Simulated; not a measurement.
Y₂N (anti-CdI2 type, space group No. 164), DFT-PBEsol with PAW potentials, all energies at zero smearing, with the estimated change up to a 700 eV cutoff added, with one set of potentials and settings (totals compare only within such a set). Cell of 3 atoms (1 N, 2 Y): -7972.149 eV.

```tsv
element	reference phase	E (eV/atom)
N	Pa-3, 8 atoms in the cell	-378.4910
Y	P6_3/mmc, 2 atoms in the cell	-3795.0947
```

Formation energy per atom, worked out: (-7972.149 − 1×(-378.4910) − 2×(-3795.0947))/3 = -1.156 eV/atom (-112 kJ per mol of atoms), at 0 K, without zero-point energy or fitted corrections.

Space group P-3m1 (anti-CdI2 type). The cell is a constructed one: a structure type filled with these elements; neither database checked (COD, Materials Project) lists it. Its standing as an ambient phase is unchecked. The PBEsol relaxation kept the symmetry of its start; of distortions, only those at the zone centre were tested. The run is not spin-polarised. The references are the lowest solids computed at this level, not always the standard phases (solids in place of the gases).

Potentials: the earlier of the program's two PAW sets. The files were generated under PBE; for other functionals the program regenerates the frozen cores, and for LDA and PBEsol the local potential too.
